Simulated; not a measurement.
TiSi₂ in space group Cmcm (No. 63; Ti on 4c, Si on 4c, Si on 4c), the unnamed program at the PBEsol level (PAW), all energies at zero smearing, with the estimated change up to a 700 eV cutoff added, with one set of potentials and settings (totals compare only within such a set). Cell of 6 atoms (2 Ti, 4 Si): -7437.817 eV.

| element | reference phase | E (eV/atom) |
|---|---|---|
| Ti | P6/mmm, 3 atoms in the cell | -2473.9163 |
| Si | Fd-3m, 2 atoms in the cell | -621.4938 |

Formation energy per atom, worked out: (-7437.817 − 2×(-2473.9163) − 4×(-621.4938))/6 = -0.668 eV/atom (-64 kJ per mol of atoms), at 0 K, without zero-point energy or fitted corrections.

Symmetry was held in the PBEsol relaxation; of distortions, only those at the zone centre were tested. No spin polarisation was allowed. The references are the lowest solids computed at this level, not always the standard phases.

Potentials: the earlier of the program's two PAW sets. The files were generated under PBE; for other functionals the program regenerates the frozen cores, and for LDA and PBEsol the local potential too.
